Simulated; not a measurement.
KZnF₃:
```
CELL_PARAMETERS angstrom
      4.12756     0.00000     0.00000
      0.00000     4.12756     0.00000
      0.00000     0.00000     4.12756
ATOMIC_POSITIONS crystal
  K  0.00000 0.00000 0.00000
  Zn 0.50000 0.50000 0.50000
  F  0.50000 0.50000 0.00000
  F  0.00000 0.50000 0.50000
  F  0.50000 0.00000 0.50000
```

Relaxed with PBE.

Task: Decompose the optical modes at the zone centre into irreducible representations, and say which are infrared and Raman allowed.

Result: Point group m-3m: Γ_opt = 3T1u + T2u. Infrared: T1u. Raman: none.

Task: Assign frequencies (DFPT, DFT-PBE with PAW potentials; without the LO–TO term).

Result: T1u 114, T2u 144, T1u 173, T1u 376 cm⁻¹.

Space group Pm-3m (cubic perovskite). The PBE relaxation kept the symmetry of its start; phonons on a q-mesh show no instability.

Potentials: the later of the program's two PAW sets.
